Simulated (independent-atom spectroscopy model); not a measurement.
Angle-resolved photoemission from 0.76 nm In₂O₃ on GaAs

Simulated: angle-resolved photoelectron peak ratio of a uniform film on a substrate, with effective attenuation lengths from TPP-2M inelastic mean free paths (nominal band gaps) corrected for elastic scattering by the single-scattering albedo, Dirac-Hartree-Slater cross sections, magic-angle geometry in the dipole approximation. Angles are from the surface normal. Film In₂O₃ (6.63 g/cm³) on GaAs (5.32 g/cm³), photon energy 1486.7 eV, peaks In 3d5/2 (film) and Ga 2p3/2 (substrate).

Attenuation lengths: 1.58 nm for the film peak in the film, 0.712 nm for the substrate peak in the film and 0.826 nm in the substrate.

The ratio is R = R∞·[1 − exp(−d/(L_f cos θ))]/exp(−d/(L_s cos θ)), with L_f and L_s the first two lengths and R∞ = 1.526 the ratio of the bulk signals, which holds the third.

| emission angle (°) | film/substrate ratio |
| --- | --- |
| 0 | 1.70 |
| 10 | 1.74 |
| 20 | 1.91 |
| 30 | 2.23 |
| 40 | 2.87 |
| 45 | 3.41 |
| 50 | 4.24 |
| 55 | 5.58 |
